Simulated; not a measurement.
**From ScZn12 to Zn₁₂As**

```
CELL_PARAMETERS angstrom
0.00000 0.00000 5.17584
4.43773 -4.43773 2.58792
4.43773 4.43773 -2.58792
ATOMIC_POSITIONS crystal
Zn 0.50000 0.00000 0.50000
Zn 0.50000 0.50000 0.00000
Zn 0.00000 0.00000 0.50000
Zn 0.00000 0.50000 0.00000
Sc 0.00000 0.00000 0.00000
Zn 0.00000 0.36100 0.36100
Zn 0.36100 0.63900 0.36100
Zn 0.00000 0.63900 0.63900
Zn 0.63900 0.36100 0.63900
Zn 0.50000 0.77700 0.77700
Zn 0.27700 0.22300 0.77700
Zn 0.50000 0.22300 0.22300
Zn 0.72300 0.77700 0.22300
```

All energies were calculated with an electronic-structure code (PBE; 420 eV; 8×8×8 Γ-centred mesh; fermi-dirac occupations of width 0.100 eV). Spin: none. Single points at fixed atoms.

Now every Sc is replaced by As on the same fractional sites, and the cell goes from 15.68 to 15.86 Å³ an atom (a = 5.195 Å, b = 6.814 Å, c = 6.814 Å, α = 98.36°, β = 112.41°, γ = 67.59°; 8×8×8 Γ-centred mesh, fermi-dirac occupations of width 0.100 eV).

What changes?

The runs give:

```json
{"quantity": "pressure (GPa)", "ScZn12": "-1.1", "Zn₁₂As": "1.3"}
{"quantity": "formation energy (eV/atom)", "ScZn12": "-0.119", "Zn₁₂As": "0.135"}
```

Mean Bader charges in e: Sc +1.42 becomes As -0.22; Zn -0.12 → +0.02. As is more electronegative than Sc (Pauling 2.18 against 1.36); its site ends 1.64 e more negative, though valence and size count here beside electronegativity; the Zn atoms balance it. Neither shows a clear gap on its mesh. At these unrelaxed cells the formation energy of ScZn12 is the lower, by 0.25 eV an atom.

Origins: ScZn12, a database entry at a slightly scaled volume; Zn12As, a known structure type with other elements put in, at an estimated volume. An invented cell need not be a known compound.

Caveats: atoms and cells are not relaxed; pressure is positive in compression; a dash marks a value that doesn't apply or isn't given.

Time and hardware: of two timed runs behind this (inputs of 13 atoms), the shorter needed 3.3 min of wall time and the longer 7.6 min, on one thread of Arm Neoverse N1 or Intel Xeon 6975P-C (Granite Rapids). Launch command: `dft run input.yaml --threads 1 --pin off --max-ram 2560MiB --backend cpu --events-out ev --progress --plain --runs-dir out`. The hosts were shared with other jobs. The program was a development build.
